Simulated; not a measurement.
Bi:
```
CELL_PARAMETERS angstrom
      4.57784     0.00000     0.00000
      0.00000     4.86058     0.00000
      0.00000     0.00000    33.00000
ATOMIC_POSITIONS crystal
  Bi 0.00000 0.02149 0.55300
  Bi 0.50000 0.52149 0.44700
  Bi 0.50000 0.59837 0.53804
  Bi 0.00000 0.09837 0.46196
```
The layer is periodic in x and y and isolated along z.

Relaxed with PBE.

Q: Tabulate the total density of states from DFT-PBE with PAW potentials.

A: States/eV per cell of 4 atoms, means over 0.25 eV bins, energy of the bin centre from the valence-band maximum on the band path. The 12 × 10 k-mesh misses the band edges, so the empty region above zero looks too wide: the gap along the band path is only 0.07 eV.

| E (eV) | total |
|---|---|
| -7.89 | 0.00 |
| -7.64 | 0.00 |
| -7.39 | 0.00 |
| -7.14 | 0.00 |
| -6.89 | 0.00 |
| -6.64 | 0.00 |
| -6.39 | 0.00 |
| -6.14 | 0.00 |
| -5.89 | 0.00 |
| -5.64 | 0.00 |
| -5.39 | 0.00 |
| -5.14 | 0.00 |
| -4.89 | 0.00 |
| -4.64 | 0.00 |
| -4.39 | 0.07 |
| -4.14 | 1.23 |
| -3.89 | 1.19 |
| -3.64 | 1.24 |
| -3.39 | 2.89 |
| -3.14 | 3.22 |
| -2.89 | 4.54 |
| -2.64 | 3.43 |
| -2.39 | 3.27 |
| -2.14 | 3.04 |
| -1.89 | 4.59 |
| -1.64 | 4.32 |
| -1.39 | 3.78 |
| -1.14 | 4.00 |
| -0.89 | 3.10 |
| -0.64 | 2.75 |
| -0.39 | 1.29 |
| -0.14 | 0.05 |
| 0.11 | 0.00 |
| 0.36 | 0.43 |
| 0.61 | 5.12 |
| 0.86 | 2.71 |
| 1.11 | 2.18 |
| 1.36 | 3.06 |
| 1.61 | 3.65 |
| 1.86 | 4.04 |
| 2.11 | 3.51 |
| 2.36 | 3.13 |
| 2.61 | 3.59 |
| 2.86 | 4.45 |
| 3.11 | 3.56 |
| 3.36 | 5.32 |

Space group Pmn2_1 (polar puckered (GeS)-type). The layer was typed in or built on a layer type; whether it exists free-standing was not checked. Symmetry was held in the PBE relaxation; whether a distortion lowers the energy is not shown. Scalar-relativistic: spin–orbit coupling is off unless named, which matters more the heavier the elements.

Potentials: the later of the program's two PAW sets.
